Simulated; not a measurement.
Calculated with an electronic-structure code: NaScTe₂, relaxation

Launch command:

```bash
dft run input.yaml --threads 2 --pin off --max-ram 2560MiB --backend cpu --events-out ev --progress --plain --runs-dir out
```

Input:

```yaml
crystal:
  lattice:
    - [4.12151506, 0.00935629, -0.00119983]
    - [-2.05265493, 3.55665386, 0.00886958]
    - [-2.06019202, 1.19942132, 7.41621873]
  atoms:
    - { symbol: Na, position: [0.049274, 0.885868, 0.973731] }
    - { symbol: Sc, position: [0.540501, 0.551637, 0.476586] }
    - { symbol: Te, position: [0.260141, 0.68513, 0.728362] }
    - { symbol: Te, position: [0.699335, 0.275128, 0.284974] }
kpoints:
  mp_grid: { grid: [5, 5, 3], shift: [0.0, 0.5, 0.0] }
magnetization:
  spin_polarized: false
scf:
  occupations: { method: fermi_dirac, width: 0.0323 }
  lower_state_search: "off"
hamiltonian:
  pseudopotentials: { kind: paw }
  xc: pbe
basis:
  ecutwfc: 420
  fft_grid_basis: typed
relax:
  max_steps: 40
  cell: { p_target: 0.0 }
  f_tol: 0.03
output:
  forces: true
  stress: true
  eigenvalues: true
  bader: true
  populations: true
  elf: true
  write_potential: true
  volumetric_format: npy
  dos:
    e_range: [-12, 8]
    de: 0.05
    projected: { site_lists: { Na: [Na], Sc: [Sc], Te: [Te] } }
checkpoint:
  read: saved_state
```

Origin of the cell: a known structure type with other elements, at an estimated volume, so it need not be a known compound.

The saved state is a converged single point of the same cell.

Steps («new basis» is an SCF on plane waves selected anew at the same cell):

```
step  ΔF (meV/atom)  max force component (eV/Å)  P (GPa)  volume (Å³)  SCF iterations   step was
   1            0.0                       2.656     7.83       108.81               5   accepted
   2         -218.1                       0.445     1.32       115.16               7   accepted
   3         -262.3                       0.275    -0.11       120.91               7   accepted
   4         -274.5                       0.142    -0.44       120.55               7   accepted
   5         -285.6                       0.032     0.17       116.32               7   accepted
   6         -286.0                       0.002     0.03       117.08               6   accepted
   7         -286.0                       0.000     0.00       117.23               5   accepted
   8         -286.2                       0.000     0.00       117.23               8  new basis
```

Step 1, with forces in eV/Å:

```xyz
4
Lattice="4.122 0.009 -0.001 -2.053 3.557 0.009 -2.060 1.199 7.416" Properties=species:S:1:pos:R:3:forces:R:3 pbc="T T T" step=1
Na   -3.621    4.319    7.229   -0.498    0.373    0.362
Sc    0.114    2.539    3.539   -1.858    0.782    2.656
Te   -1.835    3.313    5.407   -0.146    0.185   -0.623
Te    1.730    1.327    2.115    2.501   -1.341   -2.395
```

Step 2, with forces in eV/Å:

```xyz
4
Lattice="4.192 -0.014 -0.076 -2.108 3.638 0.076 -2.237 1.296 7.619" Properties=species:S:1:pos:R:3:forces:R:3 pbc="T T T" step=2
Na   -3.885    4.532    7.480   -0.268    0.271    0.261
Sc   -0.014    2.576    3.794   -0.109   -0.356   -0.423
Te   -2.037    3.483    5.547   -0.021    0.295   -0.283
Te    1.863    1.304    2.014    0.398   -0.210    0.445
```

Step 3, with forces in eV/Å:

```xyz
4
Lattice="4.260 0.038 -0.115 -2.098 3.712 0.114 -2.327 1.343 7.692" Properties=species:S:1:pos:R:3:forces:R:3 pbc="T T T" step=3
Na   -4.053    4.759    7.648   -0.099    0.082    0.047
Sc   -0.008    2.569    3.802   -0.104   -0.275   -0.140
Te   -2.090    3.638    5.492   -0.024    0.204    0.222
Te    1.988    1.301    2.106    0.227   -0.012   -0.129
```

Step 4, with forces in eV/Å:

```xyz
4
Lattice="4.237 0.042 -0.106 -2.083 3.675 0.102 -2.297 1.313 7.775" Properties=species:S:1:pos:R:3:forces:R:3 pbc="T T T" step=4
Na   -4.088    4.768    7.755   -0.082    0.051    0.007
Sc    0.015    2.479    3.823   -0.065   -0.142   -0.015
Te   -2.075    3.620    5.550    0.034    0.066    0.058
Te    2.060    1.243    2.107    0.114    0.025   -0.049
```

Step 5, with forces in eV/Å:

```xyz
4
Lattice="4.251 0.001 -0.002 -2.124 3.655 -0.003 -2.129 1.208 7.485" Properties=species:S:1:pos:R:3:forces:R:3 pbc="T T T" step=5
Na   -4.115    4.751    7.413   -0.016    0.009    0.001
Sc    0.119    2.333    3.672    0.005   -0.011   -0.001
Te   -2.001    3.545    5.328   -0.004    0.009   -0.032
Te    2.243    1.114    2.016    0.015   -0.006    0.032
```

Step 8, with forces in eV/Å:

```xyz
4
Lattice="4.249 0.000 0.000 -2.124 3.656 -0.003 -2.125 1.212 7.547" Properties=species:S:1:pos:R:3:forces:R:3 pbc="T T T" step=8
Na   -4.123    4.764    7.475    0.000    0.000    0.000
Sc    0.126    2.330    3.703    0.000    0.000    0.000
Te   -1.999    3.548    5.361    0.000    0.000    0.000
Te    2.250    1.112    2.046    0.000    0.000    0.000
```

```yaml
Free_energy_lowered_by: 286.2 meV/atom
Volume_change: 7.74 %
Final_pressure: 0.00 GPa
Relaxation_steps_listed: 8
Formation_energy_elements_under_the_same_functional_gases_as_molecules_uncorrected: -1.196 eV/atom
```

Caveats: no spin-orbit coupling, though heavy elements are present.

The run took 2.2 min on 2 threads of Arm Neoverse N1, on a shared host, peak memory 0.45 GiB, from a saved density.
